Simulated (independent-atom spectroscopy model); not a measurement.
# Simulated characterisation of CeCoGeH

Density 7.173 g/cm³ (from a cell in the Crystallography Open Database); formula mass 273 g/mol; mass fractions Ce 51.4 %, Co 21.6 %, Ge 26.6 %, H 0.4 %.

**Electron mean free paths.** Calculated: TPP-2M for λ, Dirac partial waves of free atoms for elastic scattering, and the effective attenuation length L = λ(1 − 0.738 ω), ω being the single-scattering albedo. The TPP-2M gap parameter is set to 0, which shortens the paths if the solid is an insulator. Both formulas are extrapolated above 2 keV.

TPP-2M valence count per formula unit: 23; free-electron plasmon energy 22.4 eV.

```
energy (eV)  inelastic λ (nm)  elastic (nm)  transport (nm)  albedo  attenuation length (nm)
        200             0.628         0.381            1.19   0.345                    0.468
        500              1.10         0.588            2.27   0.326                    0.833
       1400              2.34          1.01            7.26   0.243                     1.92
       2000              3.09          1.24            11.5   0.211                     2.61
       5000              6.49          2.14            42.1   0.134                     5.85
       5360              6.88          2.24            46.7   0.128                     6.23
       7640              9.24          2.83            80.0   0.104                     8.54
      10000              11.6          3.37             120   0.088                     10.8
```

**Electron-excited X-ray lines.** Line intensities are computed for a thin foil, without absorption or detector efficiency. Only a fixed set of main lines is modelled (Kα, Kβ; from Sc Lℓ, Lη, Lα, Lβ1-4,6,15, Lγ1-3; from Gd Mα and Mβ, which are rough), and Siegbahn partners within 80 eV are merged at their weighted mean. Lines under 0.5 % are left out.

Conditions: 200 keV beam, spectrum up to 10 keV.

```csv
energy (keV),assignment,relative intensity
0.678,Co Lℓ,7.2
0.693,Co Lη,1.9
0.776,"Co Lα1,2",82.4
0.791,Co Lβ1,23.6
0.866,"Co Lβ3,4",4.6
1.037,Ge Lℓ,4.9
1.068,Ge Lη,1.9
1.188,"Ge Lα1,2",100.0
1.219,Ge Lβ1,42.3
1.291,"Ge Lβ3,4",5.5
4.289,Ce Lℓ,3.7
4.730,Ce Lη,1.1
4.838,"Ce Lα1,2",93.7
5.263,Ce Lβ1,41.5
5.276,Ce Lβ4,6.3
5.363,Ce Lβ3,9.6
5.434,Ce Lβ6,0.84
5.613,"Ce Lβ2,15",15.2
6.054,Ce Lγ1,6.9
6.335,"Ce Lγ2,3",3.7
6.925,"Co Kα1,2",99.2
7.649,"Co Kβ1,3",13.4
9.876,"Ge Kα1,2",84.0
```

**X-ray optical constants.** Computed refractive index n = 1 − δ + iβ (Henke tables, independent atoms, no near-edge structure). The attenuation length counts photoabsorption alone, and no critical angle is given where β exceeds 0.3 δ.

```tsv
hν (eV)	δ	β	attenuation length (μm)	critical angle (°)
277	8.046e-03	3.995e-03	0.0892	–
676.8	1.435e-03	3.937e-04	0.370	3.07
1486.7	4.937e-04	2.411e-04	0.275	–
3060	1.327e-04	2.004e-05	1.61	0.933
3410	1.065e-04	1.361e-05	2.13	0.836
6403.8	2.868e-05	3.887e-06	3.96	0.434
9251.7	1.470e-05	1.492e-06	7.15	0.311
22162.9	2.628e-06	8.086e-08	55.1	0.131
```

The total electron density is 1.87 per Å³.
